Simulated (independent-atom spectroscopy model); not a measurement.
# X-ray reflectivity of Si₃N₄ / MoSe₂ / Si / CdTe / Al₂O₃

Simulated: specular X-ray reflectivity by Parratt recursion with Névot-Croce roughness and Henke factors; no beam divergence or background; θ is the grazing angle of incidence, not 2θ. Photon energy 10000 eV; layers from the top.

```tsv
layer	density (g/cm³)	thickness (nm)	roughness of its top (nm)
Si₃N₄	2.89	1.97	0.53
MoSe₂	6.34	9.14	0.48
Si	2.02	19.3	0.76
CdTe	5.24	18.7	0.15
Al₂O₃	3.95	substrate	0.59
```

(θ (°), log₁₀ R): (0.070, -0.01), (0.090, -0.01), (0.110, -0.01), (0.130, -0.01), (0.150, -0.02), (0.170, -0.02), (0.190, -0.05), (0.210, -0.06), (0.230, -0.06), (0.250, -0.16), (0.270, -0.60), (0.290, -0.44), (0.310, -0.50), (0.330, -0.66), (0.350, -0.96), (0.370, -1.64), (0.390, -2.19), (0.410, -1.89), (0.430, -2.16), (0.450, -3.17), (0.470, -3.17), (0.490, -2.32), (0.510, -2.00), (0.530, -1.99), (0.550, -2.27), (0.570, -2.82), (0.590, -2.80), (0.610, -2.56), (0.630, -2.52), (0.650, -2.59), (0.670, -2.77), (0.690, -3.16), (0.710, -3.71), (0.730, -3.78), (0.750, -3.83), (0.770, -4.28), (0.790, -4.29), (0.810, -3.79), (0.830, -3.49), (0.850, -3.34)

The reflectivity stays below one half from 0.27° on. Away from its ends the grid shows 5 minima deeper than 0.02 in log₁₀ R, and log₁₀ R is -3.3 at 0.85°. Above the critical angle this step would barely resolve the fastest fringes.
